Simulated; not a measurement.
Cu₃Au (Cu3Au type)

```
CELL_PARAMETERS angstrom
      7.56101     0.00000     0.00000
      3.78050     3.78050     0.00000
      3.78050     0.00000     3.78050
ATOMIC_POSITIONS crystal
  Cu 0.50000 0.50000 0.50000
  Cu 0.00000 0.50000 0.50000
  Cu 0.00000 0.50000 0.00000
  Cu 0.50000 0.50000 0.00000
  Cu 0.00000 0.00000 0.50000
  Cu 0.50000 0.00000 0.50000
  Au 0.00000 0.00000 0.00000
  Au 0.50000 0.00000 0.00000
```

A phonon eigenvector at R = (0.5, 0.5, 0.5) is frozen into this cell: atom i moves by Q times the vector below, so Q is the largest atomic displacement, in Å. The cell is held. It is one choice among 3 degenerate patterns. (q is in reciprocal vectors of the primitive cell; the cell shown is doubled to hold the pattern.)

| atom | x | y | z |
|---|---|---|---|
| Cu3 | 0.000 | 1.000 | 0.000 |
| Cu4 | 0.000 | -1.000 | 0.000 |
| Cu5 | 0.000 | 0.000 | 1.000 |
| Cu6 | 0.000 | 0.000 | -1.000 |
| Au7 | -0.411 | 0.000 | 0.000 |
| Au8 | 0.411 | 0.000 | 0.000 |

Atoms not listed stay in place.

Computed with PBE (plane waves to 420 eV, PAW, scalar-relativistic). k mesh 12×12×12 (Γ-centred), Fermi-Dirac smearing 0.05 eV. E stands for the smeared free energy. With partly filled bands, energies and forces of such displacements shift with the k mesh and the smearing. Cu3Au is run without spin polarisation. Cu3Au was relaxed with its symmetry unable to fall. Spin-orbit coupling is left out, though Au is heavy. The zero of ΔE is the undisplaced structure. The last digit holds for this mesh only.

```csv
Q (Å),ΔE (meV/cell)
-0.2800,2633.8
-0.2333,1731.0
-0.1867,1058.0
-0.1400,573.7
-0.0933,withheld
-0.0467,61.1
0.0000,0.0
0.0467,61.1
0.0933,withheld
0.1400,573.7
0.1867,1058.0
0.2333,1731.0
0.2800,2633.8
```

Fit an even polynomial form (powers 2, 4, 6) to the given rows and predict ΔE at Q = 0.0933.

Least squares on the 11 given rows: ΔE = (27860)·Q² + (70590)·Q⁴ + (32260)·Q⁶, in meV/cell with Q in Å; root-mean-square residual 0.21 meV/cell. At 0.0933 the fit gives 247.9 meV/cell; the calculation gives 248.2 meV/cell, so the interpolation is off by -0.3 (-0.1 %). The quadratic term alone would give 242.5 meV/cell.

(A displaced cell: forces are minus the slopes of the energy, force constants its curvatures, and phonons follow from these.)
